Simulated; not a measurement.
MoAs4Si2:
```yaml
crystal:
  lattice:
    - [3.61755, 0.00000, 0.00000]
    - [-1.80878, 3.13289, 0.00000]
    - [0.00000, 0.00000, 46.00000]
  atoms:
    - { symbol: As, position: [0.33333, 0.66667, 0.39211] }
    - { symbol: Si, position: [0.66667, 0.33333, 0.41633] }
    - { symbol: As, position: [0.66667, 0.33333, 0.46751] }
    - { symbol: Mo, position: [0.00000, 0.00000, 0.50000] }
    - { symbol: As, position: [0.66667, 0.33333, 0.53249] }
    - { symbol: Si, position: [0.66667, 0.33333, 0.58367] }
    - { symbol: As, position: [0.33333, 0.66667, 0.60789] }
```
Free-standing layer in the xy plane with vacuum along z and no interaction between images.

Relaxed with PBE.

Tabulate the total density of states from DFT-PBE with PAW potentials.

States/eV per cell of 7 atoms, means over 0.25 eV bins, energy of the bin centre from the valence-band maximum.

| E (eV) | total |
|---|---|
| -7.90 | 1.99 |
| -7.65 | 2.81 |
| -7.40 | 1.81 |
| -7.15 | 1.41 |
| -6.90 | 1.95 |
| -6.65 | 2.65 |
| -6.40 | 0.47 |
| -6.15 | 0.45 |
| -5.90 | 0.48 |
| -5.65 | 0.63 |
| -5.40 | 1.35 |
| -5.15 | 1.84 |
| -4.90 | 3.77 |
| -4.65 | 1.16 |
| -4.40 | 2.52 |
| -4.15 | 3.90 |
| -3.90 | 7.46 |
| -3.65 | 3.97 |
| -3.40 | 4.41 |
| -3.15 | 4.14 |
| -2.90 | 3.56 |
| -2.65 | 5.19 |
| -2.40 | 6.30 |
| -2.15 | 6.13 |
| -1.90 | 6.72 |
| -1.65 | 5.30 |
| -1.40 | 5.71 |
| -1.15 | 4.81 |
| -0.90 | 3.90 |
| -0.65 | 3.88 |
| -0.40 | 2.19 |
| -0.15 | 1.12 |
| 0.10 | 0.01 |
| 0.35 | 0.00 |
| 0.60 | 0.33 |
| 0.85 | 1.47 |
| 1.10 | 2.83 |
| 1.35 | 4.14 |
| 1.60 | 5.90 |
| 1.85 | 6.32 |
| 2.10 | 4.87 |
| 2.35 | 3.92 |
| 2.60 | 5.94 |
| 2.85 | 5.05 |
| 3.10 | 4.29 |
| 3.35 | 5.30 |
| 3.60 | 2.90 |
| 3.85 | 1.97 |
| 4.10 | 3.57 |
| 4.35 | 6.75 |
| 4.60 | 6.08 |

Space group P-6m2 (MA2Z4 (prismatic core, outer Z over the empty site)-type). The layer was typed in or built on a layer type; whether it exists free-standing was not checked. Symmetry was held in the PBE relaxation; its stability against distortions is not shown here. No spin polarisation was allowed. Scalar-relativistic: spin–orbit coupling is off unless named, which matters more the heavier the elements.

Potentials: the earlier of the program's two PAW sets.
